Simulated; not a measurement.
MgS (zinc blende, space group No. 216) at seven volumes, PBE (plane waves, PAW), scaled uniformly. One row is withheld.

```
V (Å³/atom)  P (GPa)  gap on the k-mesh (eV)
-----------  -------  ----------------------
21.035          6.32                    3.81
21.728          3.88                    3.68
22.422             ?                       ?
23.115          0.01                    3.37
23.809         -1.53                    3.23
24.502         -2.85                    3.10
25.196         -3.99                    2.97
```

**Question.** Fit the shown pressures and predict the withheld one.

**Answer.** P = (3/2)B₀(x^(7/2) − x^(5/2))[1 + (3/4)(B′ − 4)(x − 1)] with x = (V₀/V)^(2/3). Least squares on the six rows gives V₀ = 23.118 Å³/atom, B₀ = 55.2 GPa, B′ = 4.07. At V = 22.422, x = 1.0206 and P = 1.80 GPa. The run itself gave 1.80 GPa.

**Question.** Do the same for the gap.

**Answer.** A parabola in y = ln(V/V₀) gives E_g = 3.37 + (-4.7)y + (0)y² eV; at y = -0.0306 that is about 3.5 eV. The run gave 3.52 eV. The gap grows less in the last step of compression (to 21.035 Å³/atom) than in the step before, a sign that another conduction-band valley has become the lowest. The parabola smooths over this kink, so its zero curvature is not that of a single band edge.

Space group F-43m (zinc blende). The workflow started from a Materials Project entry (that database holds measured and hypothetical structures alike); the Crystallography Open Database copy checked does not list it. COD files the formula under space group No. 225, so this cell is another polymorph or a model. Whether it is the stable phase at ambient conditions was not checked. The PBE relaxation kept the symmetry of its start; whether a distortion lowers the energy is not shown.

Potentials: the later of the program's two PAW sets.
